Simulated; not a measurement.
Relaxed ZrS₂ (CdI2 type):

```yaml
crystal:
  lattice:
    - [3.67430, 0.00000, 0.00000]
    - [-1.83715, 3.18204, 0.00000]
    - [0.00000, 0.00000, 5.86030]
  atoms:
    - { symbol: Zr, position: [0.00000, 0.00000, 0.00000] }
    - { symbol: S, position: [0.33333, 0.66667, 0.24615] }
    - { symbol: S, position: [0.66667, 0.33333, 0.75385] }
```

In each cell atom 3 (S, nearest neighbour Zr at 2.565 Å; its periodic images, 3.7 Å or more away, move with it) moves by s·(0.000, 0.000, 1.000) (along Cartesian z), the rest being held.

Computed with r2SCAN+rVV10 (plane waves to 500 eV, PAW, scalar-relativistic). k mesh 8×8×5 (Γ-centred), Fermi-Dirac smearing 0.05 eV. The energy includes the smearing's −TS. As the smearing reaches across the gap at some points, energies and forces of such displacements shift with the k mesh and the smearing. ZrS2 is run without spin polarisation. ZrS2 was relaxed with its symmetry unable to fall. The zero of ΔE is the undisplaced structure. The last digit holds for this mesh only.

| s (Å) | ΔE (meV/cell) |
|---|---|
| -0.770 | 2255.9 |
| -0.616 | 1552.2 |
| -0.462 | 928.6 |
| -0.308 | 434.5 |
| -0.154 | 113.3 |
| 0.000 | 0.0 |
| 0.154 | 119.8 |
| 0.308 | 485.8 |
| 0.462 | 1095.8 |
| 0.616 | 1927.0 |
| 0.770 | withheld |

Problem. Fit a polynomial form (powers 2, 3, 4) to the given rows and predict ΔE at s = 0.770.

Solution. Least squares on the 10 given rows: ΔE = (4907)·s² + (801.6)·s³ + (-824.6)·s⁴, in meV/cell with s in Å; root-mean-square residual 3.24 meV/cell. At 0.770 the fit gives 2985.4 meV/cell; the calculation gives 2931.3 meV/cell, so the extrapolation is off by 54.1 (+1.8 %). The quadratic term alone would give 2909.4 meV/cell.

(For displaced atoms, the force is minus the slope of the energy, and its curvature is a force constant, which sets phonon frequencies.)
